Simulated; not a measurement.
GaN (zinc blende, F-43m) at seven volumes, PBEsol (plane waves, PAW), scaled uniformly. One row is withheld.

```csv
V (Å³/atom),P (GPa),gap on the k-mesh (eV)
10.353,21.79,2.30
10.695,13.31,2.09
11.036,6.11,1.89
11.377,-0.02,1.70
11.719,?,?
12.060,-9.66,1.33
12.401,-13.43,1.16
```

Q: Fit the shown pressures and predict the withheld one.

A: P = (3/2)B₀(x^(7/2) − x^(5/2))[1 + (3/4)(B′ − 4)(x − 1)] with x = (V₀/V)^(2/3). Least squares on the six rows gives V₀ = 11.376 Å³/atom, B₀ = 188 GPa, B′ = 4.37. At V = 11.719, x = 0.9804 and P = -5.23 GPa. The run itself gave -5.23 GPa.

Q: Do the same for the gap.

A: A parabola in y = ln(V/V₀) gives E_g = 1.70 + (-6.3)y + (1)y² eV; at y = 0.0297 that is 1.51 eV. The run gave 1.51 eV.

Symmetry was held in the PBEsol relaxation. Scalar-relativistic: spin–orbit coupling is off unless named, which matters more the heavier the elements.

Potentials: the later of the program's two PAW sets.
